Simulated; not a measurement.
PbI$_{2}$:
```xyz
3
Lattice="4.5940 0.0000 0.0000 -2.2970 3.9786 0.0000 0.0000 0.0000 7.1278" Properties=species:S:1:pos:R:3 pbc="T T T"
Pb     0.0000     0.0000     0.0000
I      0.0000     2.6524     1.8705
I      2.2970     1.3262     5.2573
```

Relaxed with r²SCAN+D4.

**Question.** Give the optical modes at the zone centre with their infrared activity from DFPT, r²SCAN+D4 in a plane-wave PAW code.

**Answer.** Transverse frequencies, without the LO–TO term; a row sums one degenerate level.

```
ω (cm⁻¹)  degeneracy  IR ((D/Å)²/amu)     activity  symmetry
--------  ----------  ---------------  -----------  --------
56                 2             6.72           IR        Eu
76                 2             0.00  IR-inactive        Eg
94                 1             0.00  IR-inactive       A1g
112                1             0.68           IR       A2u
```

**Question.** How high does the top mode go among those that the LO–TO term moves?

**Answer.** 112 cm⁻¹ for q along x, 112 cm⁻¹ for q along y, 123 cm⁻¹ for q along z.

Space group P-3m1 (CdI2 type). The cell was relaxed with r²SCAN+D4 under the symmetry of its start; of distortions, only those at the zone centre were tested. Spin–orbit coupling is left out wherever it is not named.

Potentials: the later of the program's two PAW sets.
